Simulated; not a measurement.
An input:

Input:
```yaml
crystal:
  lattice:
    - [2.5320792415, -4.4527994288, 0.0]
    - [2.5320792415, 4.4527994288, 0.0]
    - [0.0, 0.0, 8.343370616]
  atoms:
    - { symbol: Rb, position: [0.8371729846, 0.1628270154, 0.75] }
    - { symbol: Rb, position: [0.1628270154, 0.8371729846, 0.25] }
kpoints:
  mp_grid: { grid: [9, 9, 5] }
hamiltonian:
  xc: r2scan
  dispersion: d4
  pseudopotentials: { kind: paw }
scf:
  occupations: { method: gaussian, width: 0.1 }
relax:
  f_tol: 0.01
  max_steps: 60
  cell: { stress_tol: 0.004 }
output: { eigenvalues: true }
```

How many symmetry operations and irreducible k-points will the run report?

8 operations, 75 of 405 k-points.

With a cutoff of 500 eV, how many plane waves at Γ?

4763.

It took about 3 core-minutes (a rough figure) on shared server cores.

Space group of the input cell: Cmcm (No. 63), an orthorhombic distortion of hcp (Mg type, P6_3/mmc); the relaxation brings it close to ideal hcp. The workflow started from a Materials Project entry (that database holds measured and hypothetical structures alike); the Crystallography Open Database copy checked does not list it. It is not the phase usual at ambient conditions (space group No. 229). Symmetry was held in the r²SCAN+D4 relaxation; its stability against distortions is not shown here. The pairwise dispersion correction was not fitted to metals. The operations and k-points are counted for the Cmcm cell, whose symmetry is lower than that of ideal hcp.

Potentials: the later of the program's two PAW sets.

The program is a plane-wave DFT code.
